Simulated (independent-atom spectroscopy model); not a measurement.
## Ti₃AlC₂: photoelectron survey

Material: Ti₃AlC₂, density 4.224 g/cm³ (from a cell in the Crystallography Open Database). Peak areas are calculated for a homogeneous solid (computed cross sections, dipole angular factors, TPP-2M paths, tabulated binding energies of the elements, no chemical shifts). The TPP-2M gap parameter is set to 0, which shortens the paths if the solid is an insulator. Listed are full shells bound by more than 14 eV, with kinetic energy above 150 eV and area above 1 % of the strongest (a doublet is listed only if both partners pass the cuts on binding and kinetic energy, and then whole if its stronger partner passes 1 %); Auger lines and the 2s levels of N, O and F are left out, and shallow levels are bands in real solids.

Conditions: photon energy 1253.6 eV, 54.7° between source and analyser.

Peaks as binding energy (eV) (assignment, relative intensity): 32.6 (Ti 3p, 21.2), 58.7 (Ti 3s, 10.9), 72.6 (Al 2p, 5.0), 117.8 (Al 2s, 5.9), 284.2 (C 1s, 15.0), 453.8 (Ti 2p3/2, 100.0), 460.2 (Ti 2p1/2, 51.2), 560.9 (Ti 2s, 48.9).

Problem. How do the shares of the listed intensity compare with the atomic fractions?

Solution. Ti: 90.0 % of the intensity, 50.0 % of the atoms; C: 5.8 % of the intensity, 33.3 % of the atoms; Al: 4.2 % of the intensity, 16.7 % of the atoms. Subshell cross sections and mean free paths differ from peak to peak.
